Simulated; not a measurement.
According to the unnamed program at the LDA level (PAW), Mn in the fcc (Cu type) structure (Fm-3m) relaxes to a = 3.429 Å. Mn has 12 nearest neighbours from 2.42 Å (cuboctahedral).

Electronic character: metallic (no gap). The magnetic state found is non-magnetic (starting moments vanished).

This is a known high-temperature phase of the composition, computed here at zero pressure and temperature. The LDA relaxation kept the symmetry of its start; its stability against distortions is not shown here. The workflow began spin-polarised and lost its moments.

Potentials: the later of the program's two PAW sets.
